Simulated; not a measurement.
**How far is this ZnCd3SO from the hull?**

These are results of an electronic-structure code, DFT PBE, scalar-relativistic, plane waves, PAW, not measurements. Settings: cutoff 420 eV, Γ-centred meshes spaced at most about 0.3 Å⁻¹, and about 0.25 Å⁻¹ or finer for metals (2π included), Gaussian smearing. No spin polarisation.

Energies over the elements count from the elements' standard structures at the same level (O₂ as a molecule), with no fitted energy shifts.

These are static total energies at zero pressure. The reference form of S is held partly by dispersion forces, which this level lacks.

The competitors are the elements and 26 reference phases of this chemical system (from databases or known types, among them Cd2S, CdO, CdO2, CdS, CdS2, CdS2O7, CdSO4, CdSO5), relaxed at the same level; other known phases may be missing.

The candidate was reached from: random cell.

```
CELL_PARAMETERS angstrom
6.08448 0.00000 0.00000
0.00000 6.08448 0.00000
0.00000 0.00000 4.21885
ATOMIC_POSITIONS crystal
Zn 0.50000 0.50000 0.00000
Cd 0.50000 0.00000 0.00000
Cd 0.00000 0.50000 0.00000
Cd 0.00000 0.00000 0.00000
S 0.50000 0.50000 0.50000
O 0.00000 0.00000 0.50000
```

Question: Into what would it decompose?

Answer: Its formation energy is 0.054 eV/atom. The lowest competing mixture at this composition is this:

```tsv
phase	space group	source	share of atoms	ΔE_f (eV/atom)
Cd	-	element	0.3333	-0.0060
CdS	P6_3mc (No. 186)	COD	0.3333	-0.660
ZnO	P6_3mc (No. 186)	COD	0.3333	-1.424
```

The lowest database cell of Cd (-0.0060) lies slightly below the reference, hence the non-zero entry.

The mixture lies at -0.697 eV/atom, and the candidate lies 0.75 eV/atom above it. The candidate matches no cell in the subsets of the Crystallography Open Database and the Materials Project at hand. A phase this far over the hull is unlikely to be made.
